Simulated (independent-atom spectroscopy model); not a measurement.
## Microprobe k-ratios of NiO

Material: NiO, density 6.67 g/cm³ (nominal value). k-ratios are calculated against notional pure-element standards by Monte Carlo with 8000 tracks; absorption is included, secondary fluorescence is not, and H to Be give no line. Absorption of lines under 1 keV comes from tables that are poor there, so their k-ratios are uncertain by tens of per cent; lines near an edge of the matrix are ill-defined too.

Beam 20 keV at normal incidence, take-off angle 52.5°.

```
 line  mass share (%)  k-ratio  k / mass fraction  escaping fraction  mean depth (nm)
Ni Kα            78.6    0.749               0.95               0.99              320
 O Kα            21.4    0.128               0.60               0.31              450
```

Run: 0.81 s of CPU time on 1 thread of Intel(R) Xeon(R) Processor @ 2.60GHz (shared host), peak memory 0.87 GiB. The time includes the standards where they had not yet been cached.
